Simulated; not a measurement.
# Relaxation of Fe2Co5Rh

Computed with DFT PBEsol, scalar-relativistic, plane waves, PAW. (420 eV cutoff, 8×8×8 k-mesh, Gaussian smearing of 0.10 eV, collinear spin)

What was changed: 1 of 6 Co sites taken by Rh, cell and atoms relaxed.

Command:

```bash
dft run input.yaml --threads 1 --pin off --max-ram 2560MiB --backend cpu --events-out ev --progress --plain --runs-dir out
```

Input:

```yaml
crystal:
  lattice:
    - [-3.5308115112, 3.5308115112, 0.0]
    - [0.0, 3.5308115112, -3.5308115112]
    - [-3.5308115112, 0.0, -3.5308115112]
  atoms:
    - { symbol: Fe, position: [0.5, 0.5, 0.5], spin: 2.85 }
    - { symbol: Fe, position: [0.0, 1.0, 1.0], spin: 2.85 }
    - { symbol: Rh, position: [0.0, 0.5, 0.5], spin: 0.22 }
    - { symbol: Co, position: [0.5, 0.0, 0.0], spin: 1.78 }
    - { symbol: Co, position: [0.5, 0.5, 1.0], spin: 1.78 }
    - { symbol: Co, position: [0.0, 0.0, 0.5], spin: 1.78 }
    - { symbol: Co, position: [0.0, 0.5, 1.0], spin: 1.78 }
    - { symbol: Co, position: [0.5, 0.0, 0.5], spin: 1.78 }
basis:
  ecutwfc: 420
kpoints:
  mp_grid: { grid: [8, 8, 8] }
hamiltonian:
  xc: pbesol
scf:
  occupations: { method: gaussian, width: 0.1 }
output:
  forces: true
  stress: true
  eigenvalues: true
  populations: true
magnetization:
  spin_polarized: true
relax:
  adjacent_minimum: "off"
  f_tol: 0.015
  max_steps: 60
  cell: { stress_tol: 0.15 }
```

F is the free energy. Steps run on the plane waves of an earlier cell, but the last one, and at times one on the way, on a freshly chosen basis, so a repeated geometry can differ a little in energy.

Steps:

| step | F − F(1) (eV) | largest force component (eV/Å) | V (Å³/atom) | P (GPa) |
| --- | --- | --- | --- | --- |
| 1 | 0.0000 | 0.000 | 11.004 | 2.50 |
| 2 | -0.0060 | 0.000 | 11.078 | 1.08 |
| 3 | -0.0071 | 0.000 | 11.134 | -0.01 |
| 4 | -0.0082 | 0.000 | 11.134 | 0.02 |

Relaxed structure:

```xyz
8
Lattice="-3.5424 3.5424 0.0000 0.0000 3.5424 -3.5492 -3.5424 0.0000 -3.5492" Properties=species:S:1:pos:R:3 pbc="T T T"
Fe   -3.5424    3.5424   -3.5492
Fe   -3.5424    3.5424   -7.0985
Rh   -1.7712    1.7712   -3.5492
Co   -1.7712    1.7712    0.0000
Co   -5.3136    3.5424   -5.3239
Co   -1.7712    0.0000   -1.7746
Co   -3.5424    1.7712   -5.3239
Co   -3.5424    1.7712   -1.7746
```

It takes space group I4/mmm (No. 139, tetragonal). The conventional cell has a = 5.010 Å, b = 5.010 Å, c = 7.098 Å, α = 90.00°, β = 90.00°, γ = 90.00°. Fe (site symmetry mmm) has 2 Rh at 2.50 Å and 10 Co at 2.50 to 2.51 Å as nearest neighbours. Rh (site symmetry 4/mmm) has 4 Fe at 2.50 Å and 8 Co at 2.51 Å as nearest neighbours. Co (site symmetry 4/mmm) is surrounded by 4 Fe at 2.50 Å and 8 Co at 2.51 Å. Co (site symmetry 2/m) has 6 Co at 2.50 to 2.51 Å and 4 Fe at 2.51 Å and 2 Rh at 2.51 Å as nearest neighbours.

The run converged. It took 4.8 min on 1 thread of AMD EPYC 7R43 64-Core Processor (Zen 3) (shared host), peak memory 1.1 GiB.